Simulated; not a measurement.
Ag:
```
CELL_PARAMETERS angstrom
      0.00000     3.02060     3.02060
      3.02060     0.00000     3.02060
      3.02060     3.02060     0.00000
ATOMIC_POSITIONS crystal
  Ag 0.00000 0.00000 0.00000
  Ag 0.25000 0.25000 0.25000
```

Relaxed with PBEsol. Special points in fractions of this cell's reciprocal vectors: Γ (0.000, 0.000, 0.000); X (0.500, 0.000, 0.500); U (0.625, 0.250, 0.625); K (0.375, 0.375, 0.750); L (0.500, 0.500, 0.500); W (0.500, 0.250, 0.750).

List the band energies nearest the Fermi level at these points for DFT-PBEsol with spin–orbit coupling with PAW potentials.

In eV from the Fermi level; about four levels below and three above (degenerate sets whole), none deeper than 8.9 eV; points with the same levels are listed once.

```csv
k,below,above
Γ,-2.57 -2.57 -2.57 -2.57,8.59 8.59 9.17 9.17 9.17 9.17
X,-2.50 -2.50 -2.50 -2.50,0.13 0.13 0.13 0.13
U,-2.49 -2.49 -2.33 -2.33,0.03 0.03 0.56 0.56
L,-0.84 -0.84 -0.82 -0.82,6.21 6.21 6.59 6.59
W,-2.43 -2.43 -2.30 -2.30,0.45 0.45 0.51 0.51
```

Space group Fd-3m (diamond). The start of the workflow was typed in or built on a structure type; neither database checked (COD, Materials Project) lists it. It is not the phase usual at ambient conditions (space group No. 225). The PBEsol relaxation kept the symmetry of its start. At this level the phase is mechanically unstable. The run is not spin-polarised.

Potentials: the earlier of the program's two PAW sets. The files were generated under PBE; for other functionals the program regenerates the frozen cores, and for LDA and PBEsol the local potential too.
